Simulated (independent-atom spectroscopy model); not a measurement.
**Ce₅NiPb₃: ion backscattering**

Material: Ce₅NiPb₃, density 8.94 g/cm³ (from a DFT-relaxed cell). Calculated for a thin film: kinematic factor at the mean atomic weight, Rutherford cross section in the laboratory frame with L'Ecuyer screening, area = atoms × cross section. Energy loss, isotope splitting and nuclear resonances are left out, resolution is ideal, and atoms about as light as the ion give no peak.

Conditions: 0.1 MeV ¹H ions, scattering angle 120°.

```
energy (keV)  assignment  relative intensity  kinematic factor  cross section (b/sr)
        95.0          Ni                 4.5            0.9498                   173
        97.9          Ce                89.9            0.9787                   689
        98.6          Pb               100.0            0.9855                  1280
```

Problem. How do the shares of the listed intensity compare with the atomic fractions?

Solution. Pb: 51.4 % of the intensity, 33.3 % of the atoms; Ce: 46.2 % of the intensity, 55.6 % of the atoms; Ni: 2.3 % of the intensity, 11.1 % of the atoms. The Rutherford cross section grows roughly as Z².
